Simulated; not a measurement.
Li₂Se:
```
CELL_PARAMETERS angstrom
      0.00000     3.00311     3.00311
      3.00311     0.00000     3.00311
      3.00311     3.00311     0.00000
ATOMIC_POSITIONS crystal
  Li 0.25000 0.25000 0.25000
  Li 0.75000 0.75000 0.75000
  Se 0.00000 0.00000 0.00000
```

Cartesian axes are those of the cell as given.

### Question
Give the high-frequency dielectric tensor and the Born effective charge tensors of the independent atoms from DFPT, the unnamed program at the PBE level (PAW).

### Answer

ε∞:
```
4.34  0.00  0.00
0.00  4.34  0.00
0.00  0.00  4.34
```
Z* of atom 1 (Li), rows: field, columns: displacement, in e:
```
0.96  0.00  0.00
0.00  0.96  0.00
0.00  0.00  0.96
```
Z* of atom 3 (Se), rows: field, columns: displacement, in e:
```
-1.92   0.00   0.00
 0.00  -1.92   0.00
 0.00   0.00  -1.92
```

Static charges for comparison (Bader): Li1 +0.86, Se3 -1.72 e. Born charges measure polarisation by displacement and can exceed these by far.

Space group Fm-3m (anti-fluorite). The cell was relaxed with PBE under the symmetry of its start. Scalar-relativistic: spin–orbit coupling is off unless named, which matters more the heavier the elements.

Potentials: the later of the program's two PAW sets.
